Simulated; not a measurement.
Data:

CeO$_{2}$:
```cif
data_CeO2
_chemical_formula_sum 'Ce1 O2'
_space_group_name_H-M_alt 'P 1'
_space_group_IT_number 1
_cell_length_a 3.78914
_cell_length_b 3.78914
_cell_length_c 3.78914
_cell_angle_alpha 60.000
_cell_angle_beta 60.000
_cell_angle_gamma 60.000
loop_
_space_group_symop_operation_xyz
  'x, y, z'
loop_
_atom_site_label
_atom_site_type_symbol
_atom_site_fract_x
_atom_site_fract_y
_atom_site_fract_z
_atom_site_occupancy
Ce1 Ce 0.00000 0.00000 0.00000 1
O1 O 0.25000 0.25000 0.25000 1
O2 O 0.75000 0.75000 0.75000 1
```

This is the LDA-relaxed structure.

### Question
All from plane-wave PAW LDA, unless another level is named. Estimate the Poisson's ratio.

### Answer
0.31.

### Question
Give the zero-point energy.

### Answer
57.7 meV/atom.

### Question
Give the elastic constants (relaxed ions, GPa).

### Answer
C11 = 377, C12 = 121, C44 = 67.9.

Space group Fm-3m (fluorite). The cell was relaxed with LDA under the symmetry of its start; phonons on a q-mesh show no instability. The run is not spin-polarised. The 4f shell is in the valence. No Hubbard U is applied. Scalar-relativistic: spin–orbit coupling is off unless named, which matters more the heavier the elements.

Potentials: the later of the program's two PAW sets.
